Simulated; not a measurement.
Relaxed Mg2Ge (anti-fluorite):

```
Mg2Ge
1.0
    0.00000     3.21062     3.21062
    3.21062     0.00000     3.21062
    3.21062     3.21062     0.00000
Ge Mg
1 2
Direct
  0.00000   0.00000   0.00000
  0.25000   0.25000   0.25000
  0.75000   0.75000   0.75000
```

The atoms are displaced by Q × the pattern below (from a DFPT mode at Γ, largest move 1; Q in Å), at fixed cell. It is one choice among 3 degenerate patterns.

```csv
atom,x,y,z
Mg2,0.000,0.000,1.000
Mg3,0.000,0.000,-1.000
```

Atoms not listed stay in place.

Computed with PBE (plane waves to 420 eV, PAW, scalar-relativistic). k mesh 9×9×9 (Γ-centred), Fermi-Dirac smearing 0.05 eV. Energies are smeared free energies. Stress and pressure are positive under compression. As the smearing reaches across the gap at some points, energies and forces of such displacements shift with the k mesh and the smearing. Mg2Ge was relaxed with its symmetry unable to fall. ΔE is measured from the undisplaced structure.

```csv
Q (Å),ΔE (eV/cell),P (GPa),−dE/dQ from forces (eV/Å)
-0.280,0.480,2.3,3.828
-0.233,0.322,1.5,2.982
-0.187,0.200,1.0,2.252
-0.140,0.110,0.5,1.614
-0.093,0.048,0.2,1.045
-0.047,0.012,0.1,0.514
0.000,0.000,0.0,0.000
0.047,0.012,0.1,-0.514
0.093,0.048,0.2,-1.045
0.140,0.110,0.5,-1.614
0.187,0.200,1.0,-2.252
0.233,0.322,1.5,-2.982
0.280,0.480,2.3,-3.828
```

Summary:

| Quantity | Value |
|---|---|
| Energy at Q = 0.280 Å | 480 meV/cell |
| Space group of the distorted cell | Immm (No. 71), lowered from Fm-3m |
| Symmetry of the curve | even: the same for both signs |
| Shape of the curve | a single well with its minimum at or next to zero displacement |
| Harmonic wavenumber from the curvature (finite differences) | 248 cm⁻¹ |

(A displaced cell: forces are minus the slopes of the energy, force constants its curvatures, and phonons follow from these.)
